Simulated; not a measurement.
An input:

Input:
```yaml
crystal:
  lattice:
    - [0.0, 3.7569126731, 3.7569126731]
    - [3.7569126731, 0.0, 3.7569126731]
    - [3.7569126731, 3.7569126731, 0.0]
  atoms:
    - { symbol: C, position: [0.0705375486, 0.7883873541, 0.0705375486] }
    - { symbol: C, position: [0.4616126459, 0.1794624514, 0.1794624514] }
    - { symbol: C, position: [0.0705375486, 0.0705375486, 0.7883873541] }
    - { symbol: C, position: [0.1794624514, 0.4616126459, 0.1794624514] }
    - { symbol: C, position: [0.0705375486, 0.0705375486, 0.0705375486] }
    - { symbol: C, position: [0.1794624514, 0.1794624514, 0.1794624514] }
    - { symbol: C, position: [0.7883873541, 0.0705375486, 0.0705375486] }
    - { symbol: C, position: [0.1794624514, 0.1794624514, 0.4616126459] }
kpoints:
  mp_grid: { grid: [7, 7, 7] }
basis: { xc_grid: 2 }
hamiltonian:
  xc: pbe
  pseudopotentials: { paw: { folder: ./paw }, kind: paw }
scf:
  occupations: { method: gaussian, width: 0.01 }
relax:
  f_tol: 0.01
  max_steps: 60
  cell: { stress_tol: 0.015 }
output: { eigenvalues: true }
```

How many symmetry operations and irreducible k-points will the run report?

48 operations, 20 of 343 k-points.

With a cutoff of 420 eV, how many plane waves at Γ?

2085.

It took around 11 core-seconds (rough) on shared server cores.

Space group Fd-3m. The start of the workflow was typed in or built on a structure type. Its sites differ from those of the usual phase in this space group: another stacking or structure type. The PBE relaxation kept the symmetry of its start; whether a distortion lowers the energy is not shown.

Potentials: the earlier of the program's two PAW sets.

The program is a plane-wave DFT code.
